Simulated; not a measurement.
# Telling polymorphs of Li5CuP2O8 apart by Cu-63

Computed with an electronic-structure code: DFT, r2SCAN, plane waves and PAW, scalar-relativistic, 500 eV cutoff. Q(Cu-63) = -220.0 mb, I = 3/2. The cells come from the Materials Project (computed, not necessarily observed phases), with the atoms as given. Calculated pressures reach 5 GPa in size and forces 0.5 eV/Å in them. Spin–orbit coupling is left out.

Task: Rank the structures by their largest Cu-63 |C_Q|, smallest first.
A.
Li5CuP2O8
```cif
data_Li5CuP2O8
_symmetry_space_group_name_H-M 'Pc'
_symmetry_Int_Tables_number 7
_cell_length_a 6.1750
_cell_length_b 5.0806
_cell_length_c 10.7514
_cell_angle_alpha 90.000
_cell_angle_beta 90.527
_cell_angle_gamma 90.000
loop_
_atom_site_label
_atom_site_type_symbol
_atom_site_symmetry_multiplicity
_atom_site_Wyckoff_symbol
_atom_site_fract_x
_atom_site_fract_y
_atom_site_fract_z
Li1 Li 2 a 0.9977 0.4516 0.3363
Li2 Li 2 a 0.2507 0.9479 0.9251
Li5 Li 2 a 0.7504 0.5450 0.0742
Li7 Li 2 a 0.5020 0.4474 0.3356
Li9 Li 2 a 0.4965 0.9419 0.1639
Cu Cu 2 a 0.0075 0.0487 0.6727
P13 P 2 a 0.7438 0.0533 0.9115
P14 P 2 a 0.2542 0.4433 0.0865
O17 O 2 a 0.7372 0.9437 0.0464
O18 O 2 a 0.0445 0.4711 0.6565
O19 O 2 a 0.9545 0.0556 0.3495
O21 O 2 a 0.2524 0.5519 0.9514
O22 O 2 a 0.7491 0.3601 0.9114
O25 O 2 a 0.5411 0.0467 0.3384
O27 O 2 a 0.4575 0.5445 0.1588
O29 O 2 a 0.2610 0.1355 0.0819
```
B.
Li5CuP2O8
```cif
data_structure
_symmetry_space_group_name_H-M 'P 1'
_symmetry_Int_Tables_number 1
_cell_length_a 5.3678
_cell_length_b 6.1918
_cell_length_c 9.9461
_cell_angle_alpha 89.600
_cell_angle_beta 89.072
_cell_angle_gamma 89.259
_cell_volume 330.49
loop_
_atom_site_label
_atom_site_type_symbol
_atom_site_fract_x
_atom_site_fract_y
_atom_site_fract_z
_atom_site_occupancy
Li1 Li 0.83856 0.99652 0.75060 1
Li2 Li 0.85084 0.00696 0.25281 1
Li3 Li 0.67431 0.24903 0.50822 1
Li4 Li 0.67492 0.75809 0.50156 1
Li5 Li 0.66846 0.74719 0.99954 1
Li6 Li 0.33433 0.75236 0.24980 1
Li7 Li 0.32330 0.73970 0.74800 1
Li8 Li 0.14976 0.50106 0.99726 1
Li9 Li 0.15884 0.49948 0.50035 1
Li10 Li 0.32039 0.24740 0.75130 1
Cu1 Cu 0.65384 0.24654 0.00967 1
Cu2 Cu 0.37196 0.24952 0.23714 1
P1 P 0.16519 0.98974 0.99192 1
P2 P 0.83486 0.51171 0.25311 1
P3 P 0.17624 0.99970 0.49953 1
P4 P 0.82136 0.49950 0.74470 1
O1 O 0.31348 0.79185 0.04711 1
O2 O 0.31143 0.20374 0.55203 1
O3 O 0.89960 0.99987 0.55042 1
O4 O 0.16967 0.98949 0.83606 1
O5 O 0.68181 0.29025 0.79127 1
O6 O 0.89351 0.98299 0.04900 1
O7 O 0.18066 0.00075 0.34236 1
O8 O 0.31434 0.79154 0.55039 1
O9 O 0.68995 0.71665 0.30240 1
O10 O 0.68066 0.70382 0.79963 1
O11 O 0.10869 0.51618 0.30153 1
O12 O 0.83076 0.50609 0.09612 1
O13 O 0.82200 0.50498 0.58835 1
O14 O 0.09448 0.49604 0.79616 1
O15 O 0.71025 0.30291 0.31246 1
O16 O 0.28156 0.20835 0.03763 1
```

Result: A (18.0 MHz), B (26.0 MHz).

Cost: of two timed runs behind this (inputs of 32 atoms), the shorter needed 4.3 min of wall time and the longer 4.9 min, on one thread of Arm Neoverse V1 or Arm Neoverse V2. Launch command: `dft run input.yaml --threads 1 --pin off --max-ram 2560MiB --backend cpu --events-out ev --progress --plain --runs-dir out`. The hosts were shared with other jobs. The program was a development build.
